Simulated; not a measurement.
Data:

In2Pt:
```yaml
crystal:
  lattice:
    - [0.00000, 3.23889, 3.23889]
    - [3.23889, 0.00000, 3.23889]
    - [3.23889, 3.23889, 0.00000]
  atoms:
    - { symbol: In, position: [0.25000, 0.25000, 0.25000] }
    - { symbol: In, position: [0.75000, 0.75000, 0.75000] }
    - { symbol: Pt, position: [0.00000, 0.00000, 0.00000] }
```

This is the PBE-relaxed structure.

**Question.** All from PBE in a plane-wave PAW code, unless another level is named. Estimate the density of states at the Fermi level.

**Answer.** 0.41 states/eV per atom (mean over ±0.08 eV).

**Question.** Give the formation energy from the elements (no fitted shifts).

**Answer.** -0.48 eV/atom.

Space group Fm-3m (fluorite or antifluorite type). The first step of the workflow began from a Materials Project structure, measured or hypothetical; the Crystallography Open Database files this formula in space group No. 225, but the cells were not matched. Whether it is the stable phase at ambient conditions was not checked. Symmetry was held in the PBE relaxation; whether a distortion lowers the energy is not shown. No spin polarisation was allowed. The references are the lowest solids computed at this level, not always the standard phases. Spin–orbit coupling is left out wherever it is not named.

Potentials: the earlier of the program's two PAW sets.
